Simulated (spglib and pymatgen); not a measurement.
**Mg(AlC)$_{2}$ structure problem**

Space group P-3m1 (No. 164); a = b = 3.3906 Å, c = 5.8237 Å, α = β = 90.00°, γ = 120.00°

```json
[
 {"atom": "Mg", "site": "1a", "symmetry": "-3m.", "x": "0.0000", "y": "0.0000", "z": "0.0000"},
 {"atom": "Al", "site": "2d", "symmetry": "3m.", "x": "0.6667", "y": "0.3333", "z": "0.3500"},
 {"atom": "C", "site": "2d", "symmetry": "3m.", "x": "0.3333", "y": "0.6667", "z": "0.2701"}
]
```

### Question
List the strongest reflections for Cu Kα radiation (λ = 1.54184 Å).

### Answer
Simulated powder pattern, Cu Kα, λ = 1.54184 Å (kinematic, ideal powder, no thermal factors, no anomalous dispersion; the 30 strongest lines at most, above 1 %, up to 2θ = 90°):

```tsv
2θ (°)	d (Å)	I/Imax (%)	hkl
15.21	5.824	6.0	(0001)
30.44	2.936	4.9	(1 0 -1 0)
30.70	2.912	1.6	(0002)
34.20	2.622	100	(1 0 -1 1)+(0 1 -1 1)
43.78	2.068	78	(0 1 -1 2)+(1 0 -1 2)
46.80	1.941	21	(0003)
54.10	1.695	55	(1 1 -2 0)
56.86	1.619	8.0	(0 1 -1 3)+(1 0 -1 3)
65.57	1.424	15	(0 2 -2 1)+(2 0 -2 1)
72.04	1.311	16	(2 0 -2 2)
72.46	1.304	9.7	(1 0 -1 4)+(0 1 -1 4)
74.28	1.277	30	(1 1 -2 3)
82.35	1.171	2.5	(2 0 -2 3)+(0 2 -2 3)
```

Coordinates from mp-9514 of the Materials Project (computed, not measured). (spglib and pymatgen; tolerance 0.01 Å.)
